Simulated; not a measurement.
LaPd$_{2}$:
```yaml
crystal:
  lattice:
    - [-1.98448, 1.98448, 4.43171]
    - [1.98448, -1.98448, 4.43171]
    - [1.98448, 1.98448, -4.43171]
  atoms:
    - { symbol: La, position: [0.00000, 0.00000, 0.00000] }
    - { symbol: Pd, position: [0.75000, 0.25000, 0.50000] }
    - { symbol: Pd, position: [0.25000, 0.75000, 0.50000] }
```

Relaxed with r²SCAN. Special points in fractions of this cell's reciprocal vectors: Γ (0.000, 0.000, 0.000); X (0.000, 0.000, 0.500); P (0.250, 0.250, 0.250); N (0.000, 0.500, 0.000); M (0.500, 0.500, -0.500); S (0.300, 0.700, -0.300); S0 (-0.300, 0.300, 0.300); R (-0.100, 0.100, 0.500); G (0.500, 0.500, -0.100).

### Question
List the band energies nearest the Fermi level at these points for r²SCAN in a plane-wave PAW code.

### Answer
In eV from the Fermi level; about four levels below and three above (degenerate sets whole), none deeper than 8.9 eV; points with the same levels are listed once.

```tsv
k	below	above
Γ	-2.33 -2.33 -1.22 -0.25 -0.20	1.77 1.79 1.79
X	-2.30 -2.05 -2.00 -1.20	1.19 1.58 1.61
P	-2.26 -2.26 -2.04 -2.01 -0.10	0.03 1.44 1.44
N	-2.76 -2.49 -2.04 -0.54	0.31 2.21 2.29
M	-1.98 -1.57 -1.17 -0.21	1.97 2.28 2.34 2.34
S	-2.29 -2.13 -1.67 -0.62	0.69 2.22 2.30
R	-2.50 -2.14 -2.02 -0.63	0.09 1.51 2.27
```

Space group I4/mmm. The workflow started from an entry of the Crystallography Open Database (COD). Its standing as an ambient phase is unchecked. The r²SCAN relaxation kept the symmetry of its start; its stability against distortions is not shown here. No spin polarisation was allowed. The volume moved by -19 % from the start of the relaxation. The volume fell by over 15 % from the filed cell, which may lack light atoms or belong to other conditions. Scalar-relativistic: spin–orbit coupling is off unless named, which matters more the heavier the elements.

Potentials: the later of the program's two PAW sets.
